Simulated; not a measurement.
## BaSrYNbO₆, one structure, two calculations

Cell: a computed structure from the Materials Project (it need not be an observed phase), ions relaxed with PBE at fixed cell.

```xyz
20
Lattice="5.9783 0.0000 0.0000 -0.0238 5.9835 0.0000 -0.0304 -0.0359 8.4575" Properties=species:S:1:pos:R:3 pbc="T T T"
Ba    5.9032    5.8691    6.3449
Ba    0.0209    0.0785    2.1127
Sr    2.9604    2.8260    6.3356
Sr    2.9637    3.1216    2.1219
Y     2.9891    0.0000    0.0000
Y    -0.0271    2.9738    4.2288
Nb   -0.0119    2.9917    0.0000
Nb    2.9740   -0.0179    4.2288
O     1.2360    4.5534    0.1923
O     1.7656    1.5849    3.8927
O     4.6881    1.3942    8.2652
O     4.1585    4.3627    4.5648
O     1.5617    1.7561    0.3437
O     1.3821    4.7239    4.0741
O     4.3624    4.1915    8.1138
O     4.5420    1.2237    4.3835
O     2.6677    0.1890    6.2146
O     0.3624    2.9026    6.4726
O     3.2564    5.7587    2.2429
O     5.5617    3.0450    1.9849
```

Atoms are numbered from 1 in the order listed; like atoms form one site, named after its first atom.

First run. All values are calculated (DFT, PBE, plane waves and PAW, scalar-relativistic, 420 eV cutoff, Γ-centred 4×4×3 k-points, Fermi–Dirac smearing 0.02 eV), not measured.

```
site  atom  V_zz (10²¹ V/m²)     η
  Ba     1             -3.05  0.90
  Sr     3             -5.34  0.41
  Y5     5             -2.69  0.15
  Y6     6             -2.40  0.71
 Nb7     7             -2.40  0.32
 Nb8     8             -2.71  0.62
  O9     9              0.95  0.50
 O10    10             -0.55  0.25
 O13    13             -0.53  0.71
 O14    14              0.85  0.77
 O17    17              0.52  0.64
 O18    18             -0.54  0.51
```

Second run. The same atoms and settings, except that the functional is r2SCAN and the cutoff is 500 eV.

Question: Given the first result, estimate the second.

Answer: 

```json
{"site": "Ba", "atom": "1", "V_zz": "-3.26", "η": "0.89", "change of V_zz": "-0.21"}
{"site": "Sr", "atom": "3", "V_zz": "-5.56", "η": "0.42", "change of V_zz": "-0.22"}
{"site": "Y5", "atom": "5", "V_zz": "-2.69", "η": "0.13", "change of V_zz": "0.00"}
{"site": "Y6", "atom": "6", "V_zz": "-2.46", "η": "0.73", "change of V_zz": "-0.06"}
{"site": "Nb7", "atom": "7", "V_zz": "-2.46", "η": "0.34", "change of V_zz": "-0.06"}
{"site": "Nb8", "atom": "8", "V_zz": "-2.71", "η": "0.65", "change of V_zz": "0.00"}
{"site": "O9", "atom": "9", "V_zz": "0.91", "η": "0.35", "change of V_zz": "-0.04"}
{"site": "O10", "atom": "10", "V_zz": "-0.58", "η": "0.05", "change of V_zz": "-0.03"}
{"site": "O13", "atom": "13", "V_zz": "-0.55", "η": "0.64", "change of V_zz": "-0.02"}
{"site": "O14", "atom": "14", "V_zz": "0.81", "η": "0.68", "change of V_zz": "-0.04"}
{"site": "O17", "atom": "17", "V_zz": "0.53", "η": "0.81", "change of V_zz": "+0.01"}
{"site": "O18", "atom": "18", "V_zz": "-0.54", "η": "0.31", "change of V_zz": "0.00"}
```

The largest change of V_zz is on Sr, from -5.34 to -5.56. In per cent, |V_zz| changes by +7 on Ba, +4 on Sr, 0 to +3 on Y, 0 to +2 on Nb, -5 to +5 on O (all sites that start above 0.5). Where |V_zz| stays above 0.1, η moves most on O10, from 0.25 to 0.05.

Without spin–orbit coupling (the program notes it for Ba, Nb, Sr and Y) the gradients can shift by some per cent, and by up to a factor of two, as the program warns.
For the second run: At this cell the principal stresses reach 5 GPa in size with r2SCAN, which can matter for small gradients.

Of two timed runs behind this (inputs of 20 atoms), the shorter took 68 s of wall time and the longer 2.2 min, on 2 threads of Arm Neoverse V2. Launch command: `dft run input.yaml --threads 2 --pin off --max-ram 5120MiB --backend cpu --events-out ev --progress --plain --runs-dir out`. The hosts were shared, and the program was a development build.
